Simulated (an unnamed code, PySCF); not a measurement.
Question: A design asks for mean static polarisability 34 to 49 bohr³ (r2SCAN/def2-TZVPD, PySCF); atomisation energy De 710 to 1100 kJ/mol (CCSD(T)/CBS(def2-TZVPPD,def2-QZVPPD), the unnamed code); highest occupied level -10 to -6.5 eV (r2SCAN/def2-TZVPD, PySCF). Which of the computed substances qualify?

Answer: This is not unique; one that fits is 

| substance | mean static polarisability | atomisation energy De | highest occupied level | conditions |
|---|---|---|---|---|
| BeCl2 (SMILES [Cl][Be][Cl]) | 42.1 bohr³ | 937.5 kJ/mol | -8.55 eV | gas phase, geometry B3LYP-D3(BJ)/def2-TZVP; geometry B3LYP-D3(BJ)/def2-TZVP (unnamed code). Frozen core, no spin-orbit coupling |

Stability and synthesis are not judged here.
